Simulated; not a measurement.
## Data sheet: Si2W (DFT)

Si$_{2}$W:
```xyz
3
Lattice="0.0000 2.9266 2.9266 2.9266 0.0000 2.9266 2.9266 2.9266 0.0000" Properties=species:S:1:pos:R:3 pbc="T T T"
W      0.0000     0.0000     0.0000
Si     1.4633     1.4633     1.4633
Si     4.3899     4.3899     4.3899
```

Space group Fm-3m (No. 225), fluorite or antifluorite type; conventional cell a = b = c = 5.8532 Å, α = β = γ = 90.00°.

Method: DFT-r²SCAN with PAW potentials. Geometry: relaxed at this level of theory. Other levels are named where they apply.

**Cell and energy**

```json
{
 "volume_per_atom": "16.71 Å³",
 "density": "7.95 g/cm³",
 "Formation energy from the elements (no fitted shifts)": "0.60 eV/atom"
}
```

**Electronic structure**

```json
{
 "electronic_character": "metallic (no gap)",
 "Density of states at the Fermi level": "0.58 states/eV per atom (mean over ±0.08 eV)"
}
```

**Mechanics**

```json
{
 "Bulk modulus (Birch–Murnaghan fit)": "146 GPa",
 "Pressure derivative B′": "4.5",
 "Elastic constants (relaxed ions, GPa)": "C11 = 98.9, C12 = 170, C44 = -101",
 "mechanical_stability": "unstable (C has a negative eigenvalue)"
}
```

The cell is a constructed one: a structure type filled with these elements; neither database checked (COD, Materials Project) lists it. It is not the phase usual at ambient conditions (space group No. 139). The r²SCAN relaxation kept the symmetry of its start. No spin polarisation was allowed. As this level gives no gap, shear constants depend on the k-mesh and smearing (Fermi–Dirac, 0.1 eV here). The references are the lowest solids computed at this level, not always the standard phases. Scalar-relativistic: spin–orbit coupling is off unless named, which matters more the heavier the elements.

Potentials: the later of the program's two PAW sets.
